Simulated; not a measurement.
An input:

Input:
```yaml
crystal:
  lattice:
    - [3.3909855798, 0.0, 0.0]
    - [0.0, 4.045429995, 0.0]
    - [0.0, 0.0, 5.7751494811]
  atoms:
    - { symbol: Ca, position: [0.0, 0.14416051, 0.7022052962] }
    - { symbol: Ca, position: [0.0, 0.85583949, 0.2022052962] }
    - { symbol: F, position: [0.5, 0.0914020163, 0.979791718] }
    - { symbol: F, position: [0.5, 0.9085979837, 0.479791718] }
    - { symbol: F, position: [0.0, 0.6329970542, 0.8510029858] }
    - { symbol: F, position: [0.0, 0.3670029458, 0.3510029858] }
kpoints:
  mp_grid: { grid: [8, 7, 5] }
  band_path:
    path:
      - [[0.0, 0.0, 0.0], [0.5, 0.0, 0.0], [0.5, 0.5, 0.0], [0.0, 0.5, 0.0], [0.0, 0.0, 0.0], [0.0, 0.0, 0.5], [0.5, 0.0, 0.5], [0.5, 0.5, 0.5], [0.0, 0.5, 0.5], [0.0, 0.0, 0.5]]  # Γ-X-S-Y-Γ-Z-U-R-T-Z
      - [[0.5, 0.0, 0.0], [0.5, 0.0, 0.5]]  # X-U
      - [[0.0, 0.5, 0.0], [0.0, 0.5, 0.5]]  # Y-T
      - [[0.5, 0.5, 0.0], [0.5, 0.5, 0.5]]  # S-R
      - [VBM, CBM]
    npoints: 9
basis: { xc_grid: 2 }
hamiltonian:
  xc: lda
  pseudopotentials: { kind: paw }
scf:
  n_extra_bands: 12
  convergence: { dr2_threshold: 0.0000000001 }
  occupations: { method: fixed }
checkpoint: { write: static.run }
output:
  forces: true
  stress: true
  eigenvalues: true
  cutoff_correction: 700 eV
  dos:
    e_range: [-15.0, 12.0]
    de: 0.05
    nscf_kmesh: { grid: [12, 10, 7] }
    projected: { site_lists: { cell: [Ca, F] } }
```

Question: How many symmetry operations and irreducible k-points will the run report?

Answer: 4 operations, 60 of 280 k-points.

Question: With a cutoff of 420 eV, how many plane waves at Γ?

Answer: 1549.

It took very roughly 60 core-seconds on shared server cores.

Space group Pmc2_1. The first step of the workflow began from a Materials Project structure, measured or hypothetical; the Crystallography Open Database copy checked does not list it. It is not the phase usual at ambient conditions (space group No. 225). Symmetry was held in the LDA relaxation; its stability against distortions is not shown here.

Potentials: the later of the program's two PAW sets.

The program is a plane-wave DFT code.
